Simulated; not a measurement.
The relaxed structure here is a generated cell of Zr: the first start was made by placing the elements on the sites of a structure type, and the end was not matched to a known phase here, so it may be hypothetical. Known forms of Zr include space group No. 194.

The end point of a relaxation of Zr. Method: PBE (plane waves to 420 eV, PAW, scalar-relativistic).

```cif
data_Zr
_chemical_formula_sum 'Zr1'
_space_group_name_H-M_alt 'P 1'
_space_group_IT_number 1
_cell_length_a 3.12059
_cell_length_b 3.12059
_cell_length_c 3.12059
_cell_angle_alpha 104.941
_cell_angle_beta 104.941
_cell_angle_gamma 118.970
loop_
_space_group_symop_operation_xyz
  'x, y, z'
loop_
_atom_site_label
_atom_site_type_symbol
_atom_site_fract_x
_atom_site_fract_y
_atom_site_fract_z
_atom_site_occupancy
Zr1 Zr 0.50000 0.50000 0.00000 1
```

**Question.** Determine the symmetry and give the standard cell with its independent sites.

**Answer.** Space group I4/mmm (No. 139); a = 3.8019 Å, b = 3.8019 Å, c = 3.1690 Å, α = 90.00°, β = 90.00°, γ = 90.00°

| atom | site | symmetry | x | y | z |
|---|---|---|---|---|---|
| Zr | 2b | 4/mmm | 0.0000 | 0.0000 | 0.5000 |

This is the AFLOW prototype A_tI2_139_a (A_a).

**Question.** Give the shortest distances between elements (the closest pairs, up to four, under 3.6 Å).

**Answer.** Zr–Zr 3.12 Å.

- Volume per atom = 22.90 Å³
- Band gap = no gap (metallic)
- Density of states at the Fermi level = about 1.6 states/eV/atom (0.05 eV Fermi–Dirac broadening, 19×19×19 k-mesh)

No spin polarisation in the result.

The run could not lose the symmetry of its start, so the end can be a saddle point.

It was reached from a disturbed copy of a Pm-3m (No. 221) cell (simple cubic type), against which it lies -0.81 eV/atom.
